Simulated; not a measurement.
ZrCl$_{2}$:
```
CELL_PARAMETERS angstrom
      1.69824     0.98048     6.56532
     -1.69824     0.98048     6.56532
      0.00000    -1.96096     6.56532
ATOMIC_POSITIONS crystal
  Zr 0.99993 0.99993 0.99993
  Cl 0.57975 0.57975 0.57975
  Cl 0.75343 0.75343 0.75343
```

Relaxed with r²SCAN+D4.

**Question.** Give the Bader charges and basin volumes of the independent atoms, plane-wave PAW r²SCAN+D4.

**Answer.** 

```tsv
atom	Bader charge (e)	Bader volume (Å³)
Zr1	+1.44	15.6
Cl2	-0.72	25.0
Cl3	-0.72	25.0
```

Space group R3m. The workflow started from a Materials Project entry (that database holds measured and hypothetical structures alike); the Crystallography Open Database files this formula in space group No. 160, but the cells were not matched. Whether it is the stable phase at ambient conditions was not checked. Symmetry was held in the r²SCAN+D4 relaxation; its stability against distortions is not shown here. No spin polarisation was allowed.

Potentials: the later of the program's two PAW sets.
